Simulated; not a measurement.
ThMg in the CuAu-type structure

Computed with an electronic-structure code (plane waves, PAW, 420 eV cutoff): PBEsol, scalar-relativistic, no spin polarisation, Γ-centred 10×10×6 mesh, 0.05 eV Gaussian smearing. The datasets are the program's generated set soft_2.

Space group P4/mmm (No. 123). a = 3.302 Å, b = 3.302 Å, c = 5.009 Å, α = 90.00°, β = 90.00°, γ = 90.00°
```tsv
atom	site	symmetry	x	y	z
Th	1a	4/mmm	0.0000	0.0000	0.0000
Mg	1d	4/mmm	0.5000	0.5000	0.5000
```

This is a trial structure made by placing the elements on a prototype's sites, so it needn't be the stable form.

Task: Which orbitals carry the states at the Fermi level, and how many states are there?

Result: Within 0.1 eV of it: Th 6d 67 %, Th 5f 23 % (shares among the projected shells; no valence p shell of Th is among them). The density of states at the Fermi level is about 1.2 states/eV per cell, averaged over 0.3 eV.

Density of states (tetrahedra, averaged over 0.4 eV; states/eV per cell of 2 atoms; energy in eV from the Fermi level; projections on Löwdin-orthogonalised atomic orbitals, summed over sites):

```
    E  total  Th 6d  Th 5f  Mg 3s  Th 7s  Th 6p
-5.65   0.02   0.00   0.00   0.01   0.01   0.00
-5.25   0.11   0.00   0.00   0.04   0.06   0.00
-4.85   0.19   0.01   0.00   0.07   0.09   0.00
-4.45   0.27   0.02   0.00   0.11   0.12   0.01
-4.05   0.36   0.05   0.00   0.15   0.14   0.01
-3.65   0.53   0.10   0.00   0.23   0.16   0.02
-3.25   1.23   0.54   0.01   0.48   0.14   0.04
-2.85   1.28   0.75   0.03   0.34   0.12   0.03
-2.45   1.15   0.71   0.04   0.24   0.12   0.02
-2.05   0.57   0.33   0.02   0.06   0.13   0.01
-1.65   1.49   1.01   0.07   0.06   0.28   0.02
-1.25   2.18   1.53   0.15   0.06   0.32   0.03
-0.85   2.15   1.51   0.21   0.06   0.20   0.03
-0.45   2.19   1.55   0.32   0.06   0.06   0.02
-0.05   1.69   1.01   0.33   0.08   0.04   0.02
 0.35   2.39   1.22   0.75   0.11   0.09   0.03
 0.75   2.82   1.11   1.22   0.09   0.16   0.04
```

Scalar-relativistic only: spin–orbit splittings of the heavy atoms' levels are missing.

A run of the PBEsol single point behind this (2 atoms in its input) took 5.3 s (wall time) on 4 threads (processor not recorded). The program was a development build.
